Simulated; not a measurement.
Input:

Input:
```yaml
crystal:
  lattice:
    - [3.7210542078, 0.0, 0.0]
    - [0.0, 3.7210542078, 0.0]
    - [0.0, 0.0, 8.3577560991]
  atoms:
    - { symbol: Zr, position: [0.0, 0.5, 0.7389230806] }
    - { symbol: Zr, position: [0.5, 0.0, 0.2610769194] }
    - { symbol: Ge, position: [0.0, 0.0, 0.0] }
    - { symbol: Ge, position: [0.5, 0.5, 0.0] }
    - { symbol: Se, position: [0.5, 0.0, 0.622708084] }
    - { symbol: Se, position: [0.0, 0.5, 0.377291916] }
kpoints:
  mp_grid: { grid: [11, 11, 5] }
  band_path:
    path:
      - [[0.0, 0.0, 0.0], [0.0, 0.5, 0.0], [0.5, 0.5, 0.0], [0.0, 0.0, 0.0], [0.0, 0.0, 0.5], [0.0, 0.5, 0.5], [0.5, 0.5, 0.5], [0.0, 0.0, 0.5]]  # Γ-X-M-Γ-Z-R-A-Z
      - [[0.0, 0.5, 0.0], [0.0, 0.5, 0.5]]  # X-R
      - [[0.5, 0.5, 0.0], [0.5, 0.5, 0.5]]  # M-A
    npoints: 12
hamiltonian:
  xc: r2scan
  pseudopotentials: { kind: paw }
scf:
  n_extra_bands: 12
  convergence: { dr2_threshold: 0.0000000001 }
  occupations: { method: gaussian, width: 0.05 }
checkpoint: { write: metal.run }
output:
  forces: true
  stress: true
  eigenvalues: true
  cutoff_correction: 700 eV
  dos:
    e_range: [-15.0, 12.0]
    de: 0.05
    nscf_kmesh: { grid: [17, 17, 8] }
    projected: { site_lists: { cell: [Ge, Se, Zr] } }
```

Output (shortened):

```
Pseudopotential: Zr, paw, valence charge 12
Pseudopotential: Ge, paw, valence charge 14
Pseudopotential: Se, paw, valence charge 16
Functional definition: r2SCAN
Crystal: 6 atoms, lattice volume = 115.724 Å³
Basis set: ecut = 500 eV, 2967 PW (Γ), exchange–correlation on 120×120×256 points (64 copies of the dense FFT grid, shifted against one another)
Bands: 54, of which v1, the nominal top of the filled ones, is band 42 counted from 1 (41 counted from 0)
Symmetry: 16 space group operations
Space group: P4/nmm (ITA 129), of the structure as read, at distance tolerance 4.9e-5 Å
k-points: 63 of 605
SCF iter   1: F=—  HF=-27959.092294 eV  |F-HF|=—  |Δ(HF+E_count)|=         —  Δρ=9.60e-3  dr2=1.74e-1  dr2_τ=3.14e-2  ethr=1.77e-3  ⟨swp⟩=5.4  Hψ=13261  notcnv=0  defer=48
preconditioner: auto → Resta (q_TF=auto, 2.586 Å⁻¹)
SCF iter   2: F=—  HF=-27959.196092 eV  |F-HF|=—  |Δ(HF+E_count)|=   1.04e-1  Δρ=4.11e-3  dr2=1.79e-2  dr2_τ=3.08e-3  ethr=2.07e-4  ⟨swp⟩=2.2  Hψ=6001  notcnv=0  defer=257
SCF iter   3: F=—  HF=-27959.198595 eV  |F-HF|=—  |Δ(HF+E_count)|=   2.50e-3  Δρ=1.88e-3  dr2=2.15e-3  dr2_τ=1.61e-4  ethr=2.13e-5  ⟨swp⟩=2.1  Hψ=6261  notcnv=0  defer=257
SCF iter   4: F=—  HF=-27959.199825 eV  |F-HF|=—  |Δ(HF+E_count)|=   1.23e-3  Δρ=6.23e-4  dr2=2.60e-4  dr2_τ=1.46e-5  ethr=2.56e-6  ⟨swp⟩=2.0  Hψ=4644  notcnv=0  defer=257
SCF iter   5: F=—  HF=-27959.200048 eV  |F-HF|=—  |Δ(HF+E_count)|=   2.23e-4  Δρ=1.08e-4  dr2=1.32e-5  dr2_τ=4.61e-7  ethr=3.10e-7  ⟨swp⟩=2.0  Hψ=5108  notcnv=0  defer=257
SCF iter   6: F=—  HF=-27959.200049 eV  |F-HF|=—  |Δ(HF+E_count)|=   9.40e-7  Δρ=5.30e-5  dr2=2.83e-6  dr2_τ=9.91e-8  ethr=1.58e-8  ⟨swp⟩=2.0  Hψ=5672  notcnv=0  defer=257
SCF iter   7: F=—  HF=-27959.200051 eV  |F-HF|=—  |Δ(HF+E_count)|=   1.58e-6  Δρ=1.77e-5  dr2=3.41e-7  dr2_τ=2.07e-8  ethr=3.37e-9  ⟨swp⟩=2.0  Hψ=5667  notcnv=0  defer=257
SCF iter   8: F=—  HF=-27959.200051 eV  |F-HF|=—  |Δ(HF+E_count)|=   2.02e-7  Δρ=4.55e-6  dr2=2.68e-8  dr2_τ=1.56e-9  ethr=4.06e-10  ⟨swp⟩=2.0  Hψ=5667  notcnv=0  defer=257
SCF iter  10: F=-27959.200051 eV  HF=-27959.200051 eV  |F-HF|=2.55e-11  |Δ(HF+E_count)|=  3.75e-10  Δρ=1.87e-7  dr2=3.27e-11  dr2_τ=1.73e-12  ethr=1.00e-12  ⟨swp⟩=7.7  Hψ=15325  notcnv=0
SCF 1 converged in 10 iterations: F = -27959.200051 eV  dr2 = 3.27e-11
NSCF: frozen V_eff on 111 k-points
NSCF: frozen V_eff on 225 k-points
SCF converged after 10 iterations
Free energy (F): -27959.200051 eV
Harris-Foulkes:  -27959.200051 eV  (|F-HF|=2.55e-11)
Internal energy: -27959.199181 eV  (E = F + TS)
E sigma→0 (E₀):  -27959.199616 eV
Entropy (-TS):   -0.000870 eV (-0.145 meV/atom)
Estimated correction to a cutoff of 700 eV: -0.009465 eV
Fermi energy:    13.811941 eV
--- Per-component energies (eV) ---
  E_band       = -1047.300171
  E_kinetic    = 1129.489681
  E_local      = -9735.339741  (includes V_loc(G=0)·N_el)
  E_nonlocal   = -194.059789
  E_hartree    = 4441.391642
  E_xc         = -651.333279
  E_vxc        = -775.460749  (∫ρ·V_xc dr)
  E_paw        = -13858.837121  (= ΣΔE_a)
  E_vpaw       = -397.015083  (= ΣTr[D̂ρ^β])
  E_aug_tail   = -0.000368  (compensation charges beyond the density's cutoff)
  E_vtau       = 42.302811  (kinetic-family band-sum trace: ∫τ·v_τ [+ j·A + Jᵃ·Aᵃ] dr)
  E_ewald      = -9084.479651
  E_core_change = -6.030555  (= ΣΔE_core)
  E_smearing   = -0.000870  (= −TS)
  E_closure    = 0.000000  (closes the sum)
  Σ components = -27959.200051   (vs F -27959.200051, Δ=0.00e0)
  [band-id]    e_kinetic+e_local+e_nonlocal+2·e_hartree+e_vxc+e_vpaw+e_augmentation_tail+e_vtau = -1047.299953   (vs E_band -1047.300171, Δ=2.18e-4)
--- Forces (eV/Å), atoms counted from 1 ---
  atom   1  Zr     0.00000000     0.00000000    -0.00033664
  atom   2  Zr     0.00000000     0.00000000     0.00033664
  atom   3  Ge     0.00000000     0.00000000     0.00000000
  atom   4  Ge     0.00000000     0.00000000     0.00000000
  atom   5  Se     0.00000000     0.00000000    -0.00048398
  atom   6  Se     0.00000000     0.00000000     0.00048398
  max |Σ_I F_I| component: 3.36e-18 eV/Å
--- Stress (GPa, compression-positive) ---
       -0.009114       0.000000       0.000000
        0.000000      -0.009114       0.000000
        0.000000       0.000000      -0.004557
  P = ⅓ Tr σ = -0.0076 GPa (-0.076 kbar)
--- Band table (eV; the first three rows and the last of 63) ---
  k-point 0: bands = ["-37.7743", "-37.7739", "-35.3706", "-35.3687", "-35.3626", "-35.3615", "-35.3466", "-35.3466", "-35.3443", "-35.3443", "-35.3408", "-35.3398", "-15.1379", "-15.1048", "-15.0695", "-15.0695", "-15.0691", "-15.0691", "-11.6265", …
  k-point 1: bands = ["-37.7743", "-37.7739", "-35.3706", "-35.3687", "-35.3626", "-35.3615", "-35.3466", "-35.3466", "-35.3443", "-35.3443", "-35.3408", "-35.3398", "-15.1351", "-15.1077", "-15.0706", "-15.0706", "-15.0680", "-15.0680", "-11.6265", …
  k-point 2: bands = ["-37.7742", "-37.7740", "-35.3706", "-35.3687", "-35.3626", "-35.3615", "-35.3466", "-35.3466", "-35.3443", "-35.3443", "-35.3408", "-35.3398", "-15.1284", "-15.1143", "-15.0714", "-15.0714", "-15.0672", "-15.0672", "-11.6265", …
  k-point 62: bands = ["-37.7594", "-37.7594", "-35.3685", "-35.3685", "-35.3606", "-35.3605", "-35.3471", "-35.3471", "-35.3442", "-35.3442", "-35.3400", "-35.3400", "-15.1925", "-15.1916", "-15.1891", "-15.1884", "-15.0861", "-15.0858", "-11.4981", …
```

Cost: roughly 2.9 core-minutes on shared cores.

The first step of the workflow began from a Materials Project structure, measured or hypothetical; the Crystallography Open Database files this formula in space group No. 129, but the cells were not matched. Whether it is the stable phase at ambient conditions was not checked. Symmetry was held in the r²SCAN relaxation; its stability against distortions is not shown here. The run is not spin-polarised. A small band overlap can be real or an error of a semilocal functional. Spin–orbit coupling is left out wherever it is not named.

Potentials: the later of the program's two PAW sets.

The program is a plane-wave DFT code.
